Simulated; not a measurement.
A starting guess for Bi2Se3:

```yaml
crystal:
  lattice:
    - [2.04314, 1.17961, 9.48444]
    - [-2.04314, 1.17961, 9.48444]
    - [0.00000, -2.35921, 9.48444]
  atoms:
    - { symbol: Bi, position: [0.39900, 0.39900, 0.39900] }
    - { symbol: Bi, position: [0.60100, 0.60100, 0.60100] }
    - { symbol: Se, position: [0.00000, 0.00000, 0.00000] }
    - { symbol: Se, position: [0.20800, 0.20800, 0.20800] }
    - { symbol: Se, position: [0.79200, 0.79200, 0.79200] }
```

Task: What pressure and largest force component does r²SCAN+D4 (plane waves, PAW) find here?

Result: 1.0 GPa and 1.11 eV/Å.

Task: Cell and atoms are relaxed under the start's symmetry. What changes?

Result: The volume grows by 6.7 % and the energy changes by -41 meV/atom; space group R-3m. Structure at the end of this first relaxation, on a coarse k-mesh:
```yaml
crystal:
  lattice:
    - [2.07439, 1.19765, 9.81649]
    - [-2.07439, 1.19765, 9.81649]
    - [0.00000, -2.39530, 9.81649]
  atoms:
    - { symbol: Bi, position: [0.39901, 0.39901, 0.39901] }
    - { symbol: Bi, position: [0.60099, 0.60099, 0.60099] }
    - { symbol: Se, position: [0.00000, 0.00000, 0.00000] }
    - { symbol: Se, position: [0.21500, 0.21500, 0.21500] }
    - { symbol: Se, position: [0.78500, 0.78500, 0.78500] }
```

The r²SCAN+D4 relaxation kept the symmetry of its start. Spin–orbit coupling is left out wherever it is not named.

Potentials: the later of the program's two PAW sets.
